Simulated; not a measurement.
# Understanding FrCl (CsCl-type structure) from first principles

The computed numbers are results of r²SCAN, scalar-relativistic (no spin polarisation) in a plane-wave PAW code at 600 eV, 6×6×6 k-mesh, Gaussian smearing of 0.05 eV; PAW files: the program's generated set soft_2.

The structure was built from a prototype; whether the compound forms in it isn't claimed.

The relaxed structure (symmetry read at 0.01 Å). It takes space group Pm-3m (No. 221, cubic). The conventional cell has a = 4.231 Å, b = 4.231 Å, c = 4.231 Å, α = 90.00°, β = 90.00°, γ = 90.00°. Fr (site symmetry m-3m) has 8 Cl at 3.66 Å as nearest neighbours. Cl (site symmetry m-3m) is surrounded by 8 Fr at 3.66 Å. (Shells end 15 % past the nearest neighbour.)

Problem. Should it be a metal or an insulator?

Solution. Formal charges Fr⁺, Cl⁻ balance and leave closed shells on every ion, so a band insulator is expected, and the gap is 5.27 eV.

Problem. What kind of gap is it?

Solution. It is direct, 5.27 eV. Within 0.6 eV of the edges the projected states are 96 % Cl 3p at the top of the valence band and 80 % Fr 7s at the bottom of the conduction band. Crossing the gap moves an electron from the anion's filled p shell to the metal's empty orbitals, as in ionic insulators.

Problem. How ionic is it?

Solution. Bader charges against formal ones: Fr +0.86 (+1), Cl −0.86 (−1). The cations give up 86 % of the formal charge; Bader charges stay under formal ones because the anions' density reaches into the cations' basins, though a share this high marks a strongly ionic bond.

Problem. How stiff is it, in energy terms?

Solution. B0·V0 = 17.8 GPa × 37.90 Å³ = 4.20 eV/atom sets the scale: near the minimum ΔE ≈ ½ B0 V0 x², with x = V/V0 − 1, and a pressure of 0.18 GPa squeezes the volume by about 1 %. At the ends of the curve: x = −4.1 % predicts 3.5 meV/atom and the run gives 3.8; x = +6.9 % predicts 10.0 meV/atom and the run gives 8.7. Compression costs more and expansion less than the parabola says, since the crystal stiffens as it shrinks; B0′ measures that.

Problem. Which Debye temperature follows from the elastic moduli?

Solution. K = 17.8 GPa and G = 10.3 GPa (Hill). With a density of 5.667 g/cm³ (mean mass 129.2 u, 37.87 Å³/atom), K = 17.83 and G = 10.28 GPa from the unrounded constants, v_l = √((K + 4G/3)/ρ) = 2360 m/s and v_t = √(G/ρ) = 1350 m/s. The mean [(1/v_l³ + 2/v_t³)/3]^(−1/3) is 1500 m/s, and θ_D = (ħ/k_B)(6π²/V)^(1/3) v_m ≈ 133 K, with V the volume an atom.

All results together:

- Volume: 37.87 Å³/atom
- Band gap: 5.27 eV
- Smallest direct gap: 5.27 eV
- Bader charges: Fr 0.86; Cl -0.86 e
- Formation energy from the elements (0 K, uncorrected): -2.18 eV/atom
- Bulk modulus (Birch–Murnaghan): 17.8 GPa
- Pressure derivative B0′: 5.3
- Shear modulus (Hill): 10.3 GPa
- Young's modulus: 26 GPa
- Poisson's ratio: 0.26
- Elastically stable: yes

Semilocal functionals underestimate band gaps, commonly by a third or more. Spin–orbit coupling, which matters for such heavy elements, is left out.

Wall-clock times with 2 atoms in the input, where recorded: r2SCAN single point (6 runs), 12 to 46 s each; r2SCAN elastic-constant run, 80 s. They ran on 2 threads (processor not recorded). Launch command: `dft run input.yaml --threads 2 --pin off --max-ram 2662MiB --backend cpu --events-out ev --progress --plain --runs-dir out`. The times give a sense of scale, and aren't a controlled comparison. The program was a development build.
